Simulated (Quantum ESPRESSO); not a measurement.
**MgZnS2: field gradients at the nuclei**

```
CELL_PARAMETERS angstrom
      3.89972     0.00000     0.00000
      0.00000     3.89972     0.00000
      0.00000     0.00000     5.53406
ATOMIC_POSITIONS crystal
  Mg 0.50000 0.50000 0.50000
  Zn 0.00000 0.00000 0.00000
  S  0.00000 0.50000 0.23759
  S  0.50000 0.00000 0.76241
```
Geometry: a computed entry of the Materials Project; it was not checked against measured cells. It is MgZnS2 in P-4m2; whether this form has been observed was not checked. Stability against distortions was not tested.

Computed: field gradients by the PAW reconstruction of the field gradient on a scalar-relativistic PBE ground state (a modified build of Quantum ESPRESSO, JTH datasets), 20 Ha, k-mesh 6×6×4 through Γ.

```tsv
site	site symmetry	Vzz (a.u.)	η_Q	∣C_Q∣ (MHz)
Mg (atom 1)	-4m2	-0.037	0.00	1.71 (²⁵Mg)
Zn (atom 2)	-4m2	0.080	0.00	2.81 (⁶⁷Zn)
S (atoms 3, 4)	2mm	-0.467	0.97	7.44 (³³S)
```

Quadrupole moments taken as inputs (sizes, barn, from the tables of PySCF and pymatgen): ²⁵Mg 0.199, ⁶⁷Zn 0.15, ³³S 0.0678.

Principal values are ordered |Vxx| ≤ |Vyy| ≤ |Vzz|, η = (Vxx − Vyy)/Vzz, and C_Q = eQVzz/h is given by its size. Cores are frozen. Against all-electron runs on small test molecules, this scheme's |Vzz| missed by +4 % on Zn, −3 % on S. Mg had no test against all-electron runs. Where η passes 0.9 the sign of Vzz means little.
